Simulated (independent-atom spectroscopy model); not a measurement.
**Neutron scattering length density of Ti₆Ge₅**

Material: Ti₆Ge₅, density 6.18 g/cm³ (from a DFT-relaxed cell). Calculated from tabulated bound coherent scattering lengths (real part) and cross sections, with absorption scaled as 1/v; nuclear scattering only.

Wavelength 1.798 Å.

| Quantity | Value |
| --- | --- |
| Scattering length density | 1.18 × 10⁻⁶ Å⁻² |
| Critical q | 0.00772 Å⁻¹ |
| Absorption coefficient | 0.272 cm⁻¹ |
| Incoherent coefficient | 0.104 cm⁻¹ |
| N × coherent cross section (no crystal structure) | 0.292 cm⁻¹ |
| 1/e length, absorption and incoherent | 26.6 mm |
| X-ray scattering length density at Cu Kα (rₑNΣf₁, Henke) | 46.4 × 10⁻⁶ Å⁻² |
